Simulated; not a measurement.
**Settings compared: PtPb**

The command:

```bash
dft run input.yaml --threads 1 --pin off --max-ram 2560MiB --backend cpu --events-out ev --progress --plain --runs-dir out
```

The input file (plane waves):

```yaml
crystal:
  lattice:
    - [2.125244, 3.681028, 0.0]
    - [-2.125244, 3.681028, 0.0]
    - [0.0, 0.0, 5.623117]
  atoms:
    - { symbol: Pt, position: [0.0, 0.0, 0.0] }
    - { symbol: Pt, position: [0.0, 0.0, 0.5] }
    - { symbol: Pb, position: [0.33333, 0.33334, 0.25] }
    - { symbol: Pb, position: [0.66666, 0.66667, 0.75] }
  symmetry: { tolerance: 0.0003 }
kpoints:
  mp_grid: { grid: [5, 5, 3], shift: [0, 0, 0] }
magnetization:
  spin_polarized: false
scf:
  occupations: { method: fermi_dirac }
hamiltonian:
  pseudopotentials: { kind: paw }
  xc: r2scan
basis:
  ecutwfc: 500
output:
  forces: true
  stress: true
  eigenvalues: true
```

Origin of the cell: a known structure type with other elements, at an estimated volume, so it need not be a known compound.

The smearing width isn't typed, so it takes its default of 0.1 eV.

Output of this run (shortened):

```
Warning: the atoms were moved onto the symmetric positions of the space group found under crystal.symmetry.tolerance 3.0e-4 (fractional; no operation is sought that the atoms, as they stand i […]
Pseudopotentials: kind: paw
Pseudopotential: Pt, paw, valence charge 18, recommended cutoff 500 eV (meta_gga), Pt.paw
Pseudopotential: Pb, paw, valence charge 14, recommended cutoff 500 eV (meta_gga), Pb.paw
Functional definition: r2SCAN
  exchange = r2scan_x(k0 = k0, k1 = k1, a1 = a1)
  correlation = r2scan_c
Crystal: 4 atoms, lattice volume = 87.980 Å³
Basis set: ecut = 500 eV, 2235 PW (Γ), exchange–correlation on 128×128×180 points (64 copies of the dense FFT grid, shifted against one another)
Bands: 39, of which v1, the nominal top of the filled ones, is band 32 counted from 1 (31 counted from 0)
Symmetry: 24 space group operations
[… 8 lines left out …]
Initial density: superposition of atomic densities (neutral atoms: chi_scale 0, normalization atom), corrected by the library's trained network
Functional: x = r2scan, c = r2scan; τ floored in thin density (d = 2e-4 eV/Å³)
SCF iter   1: F=—  HF=-48916.585584 eV  Δρ=1.13e-2  dr2=1.34e-1  dr2_τ=3.89e-2
SCF iter   2: F=—  HF=-48916.632636 eV  Δρ=1.36e-2  dr2=2.11e-1  dr2_τ=3.05e-2  defer=9
SCF iter   3: F=—  HF=-48916.582098 eV  Δρ=1.42e-3  dr2=1.41e-3  dr2_τ=1.60e-4  defer=9
SCF iter   4: F=—  HF=-48916.581956 eV  Δρ=3.53e-4  dr2=8.63e-5  dr2_τ=1.10e-5  defer=9
SCF iter   5: F=—  HF=-48916.581957 eV  Δρ=8.00e-5  dr2=4.10e-6  dr2_τ=2.16e-7  defer=9
SCF iter   6: F=—  HF=-48916.581958 eV  Δρ=1.16e-5  dr2=1.88e-7  dr2_τ=1.49e-8  defer=9
SCF iter   7: F=-48916.581958 eV  HF=-48916.581958 eV  Δρ=3.68e-6  dr2=1.78e-8  dr2_τ=1.02e-9
SCF 1 converged in 7 iterations: F = -48916.581958 eV  dr2 = 1.78e-8
SCF converged after 7 iterations
Free energy (F): -48916.581958 eV
Harris-Foulkes:  -48916.581958 eV  (|F-HF|=8.40e-9)
Internal energy: -48916.553779 eV  (E = F + TS)
E sigma→0 (E₀):  -48916.567869 eV
Entropy (-TS):   -0.028179 eV (-7.045 meV/atom)
Fermi energy:    15.257634 eV
--- Per-component energies (eV) ---
  E_band       = -540.053703
  E_kinetic    = 1862.250633
  E_local      = -6122.917898  (includes V_loc(G=0)·N_el)
  E_nonlocal   = 1108.395102
  E_hartree    = 2406.472744
  E_xc         = -915.494946
  E_vxc        = -964.953317  (∫ρ·V_xc dr)
  E_paw        = -39838.377899  (= ΣΔE_a)
  E_vpaw       = -1300.583277  (= ΣTr[D̂ρ^β])
  E_aug_tail   = 0.000330  (compensation charges beyond the density's cutoff)
  E_vtau       = 64.816367  (kinetic-family band-sum trace: ∫τ·v_τ [+ j·A + Jᵃ·Aᵃ] dr)
  E_ewald      = -7418.349861
  E_core_change = 1.468016  (= ΣΔE_core)
  E_smearing   = -0.028179  (= −TS)
  Σ components = -48916.581958   (vs F -48916.581958, Δ=0.00e0)
--- Forces (eV/Å), atoms counted from 1 ---
  atom   1  Pt    -0.000000    -0.000000     0.000000
  atom   2  Pt    -0.000000    -0.000000    -0.000000
  atom   3  Pb    -0.000000    -0.000000     0.000000
  atom   4  Pb     0.000000     0.000000     0.000000
  max |Σ_I F_I| component: 9.25e-18 eV/Å
--- Stress (GPa, compression-positive) ---
        2.334902       0.000000       0.000000
        0.000000       2.334902       0.000000
        0.000000       0.000000      -0.837219
  P = ⅓ Tr σ = 1.2775 GPa (12.775 kbar)
```

The same input was run again with these changes:

1. `hamiltonian.hubbard` default → { sites: [{ species: Pt, l: d, u_eff: 4.0 }], double_counting: amf }; `scf.occupations.width` default → 0.1
2. `scf.convergence.dr2_threshold` default → 1.0e-08
3. `scf.mixing.algorithm` default → msr1; `scf.mixing.beta` default → 0.2; `scf.mixing.ndim` default → 8; `scf.occupations.method` fermi_dirac → methfessel_paxton; `scf.occupations.width` default → 0.3
4. `scf.eigensolver.kind` default → davidson

```
 run        end  SCF iterations  P (GPa)  max force component (eV/Å)  gap on mesh (eV)  moment (μB)  ΔE(σ→0) (meV/atom)
base  converged               7     1.28                       0.000              none            –                   0
   1  converged               8     1.25                       0.000              none            –                   –
   2  converged               8     1.28                       0.000              none            –                0.00
   3  converged               8     1.26                       0.000                 –            –               -0.35
   4  converged               7     1.28                       0.000              none            –                0.00
```

Energies are compared only where functional, datasets, charge and starting cell are the same.

Caveats of the base run: no moments, though an odd count or open d shells may carry them; no spin-orbit coupling, though heavy elements are present; the k mesh is coarse if the cell is a metal.

Run 3: wide smearing.

Time of the base run: 7 s on 1 thread of Arm Neoverse V1 (shared host), peak memory 0.54 GiB, from the program's own first density.
